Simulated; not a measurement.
# Fitting the r2SCAN+D4 energy curve of CaNi2

```
Ni Ca
1.0
     0.00000    3.56266    3.56266
     3.56266    0.00000    3.56266
     3.56266    3.56266    0.00000
Ni Ca
4 2
Direct
  0.12500 0.12500 0.62500
  0.12500 0.62500 0.12500
  0.62500 0.12500 0.12500
  0.12500 0.12500 0.12500
  0.75000 0.75000 0.75000
  0.50000 0.50000 0.50000
```

The cell is a database's computed one, not the measured one.

The cell was scaled at fixed shape and fractions and run with an electronic-structure code, built-in PAW, cutoff 500 eV; r2SCAN+D4, k mesh 7 × 7 × 7 on the cell of 6 atoms, fermi-dirac occupations of 0.05 eV, collinear spin, ferromagnetic start, no spin-orbit coupling. The potentials were made for PBE. Energies are those that the program minimises, any entropy of the smearing included. For a metal such a mesh isn't converged to the digits shown. The magnetic state is the one that the start led to, which needn't be the lowest.

```tsv
V (Å³/atom)	energy over the lowest row (meV/atom)
14.1687	12.008
14.4702	3.714
14.7717	0.000
15.0731	0.378
15.3746	?
15.6761	11.818
15.9775	22.130
```

Problem. Fit the third-order Birch-Murnaghan form, give V0, B0 and B′, and predict the energy left open.

Solution. With y = (V0/V)^(2/3), E = E0 + (9 V0 B0/16) [(y - 1)³ B′ + (y - 1)² (6 - 4y)]. Least squares through the rows shown give V0 = 14.8911 Å³/atom, E0 = -0.316 meV, B0 = 103.0 GPa (1 eV/Å³ = 160.218 GPa) and B′ = 4.40, with a largest miss of 0.007 meV. At V = 15.3746 the form with these constants gives 4.448 meV; the run gave 4.441 meV an atom.

Run time: the r2SCAN+D4 equation of state behind this (6 atoms in its input) took 80 s on 2 threads of AMD EPYC 9B45 (Zen 5). The host was shared with other jobs. The program was a development build.
